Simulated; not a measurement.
AlIr (CsCl type)

```
CELL_PARAMETERS angstrom
      2.96905     0.00000     0.00000
      0.00000     2.96905     0.00000
      0.00000     0.00000     2.96905
ATOMIC_POSITIONS crystal
  Al 0.00000 0.00000 0.00000
  Ir 0.50000 0.50000 0.50000
```

The slice is a {100} plane (indices of the conventional cell) through the point (0.500, 0.500, 0.500) (fractional), spanned by u = [100] and v = [010] in vectors of this cell: u (2.97 Å) and v (2.97 Å, at 90° to u). It covers one period; positions are fractions (u, v), counted from that point, which is (0, 0).

Computed with LDA (plane waves to 420 eV, PAW, scalar-relativistic). k mesh 16×16×16. Inside the PAW spheres the values are not all-electron values, and peaks at nuclei hang on which shells count as valence. AlIr is run without spin polarisation. AlIr was relaxed with its symmetry unable to fall. Spin-orbit coupling is left out, though Ir is heavy. This structure of AlIr comes from the Materials Project and wasn't matched to a measured cell, so whether it has been observed is unchecked.

Q: Sketch the electrostatic potential energy of an electron, from the cell's mean on this plane as a map.

A: 
| v \ u | 0.00 | 0.12 | 0.25 | 0.38 | 0.50 | 0.62 | 0.75 | 0.88 |
|---|---|---|---|---|---|---|---|---|
| 0.88 | x | x | x | 6.3 | 10.7 | 6.3 | x | x |
| 0.75 | x | x | <3.0 | 9.2 | 11.0 | 9.2 | <3.0 | x |
| 0.62 | 4.2 | 6.3 | 9.2 | 10.4 | 10.6 | 10.4 | 9.2 | 6.3 |
| 0.50 | 10.3 | 10.7 | 11.0 | 10.6 | 10.2 | 10.6 | 11.0 | 10.7 |
| 0.38 | 4.2 | 6.3 | 9.2 | 10.4 | 10.6 | 10.4 | 9.2 | 6.3 |
| 0.25 | x | x | <3.0 | 9.2 | 11.0 | 9.2 | <3.0 | x |
| 0.12 | x | x | x | 6.3 | 10.7 | 6.3 | x | x |
| 0.00 | x | x | x | 4.2 | 10.3 | 4.2 | x | x |

Values: electrostatic potential energy of an electron, from the cell's mean, in eV. Points within 1 Å of a nucleus are blanked (x), as the pseudised field means little there. Values under 3 eV are set to 3. The zero, the cell's mean, hangs on the PAW cores.
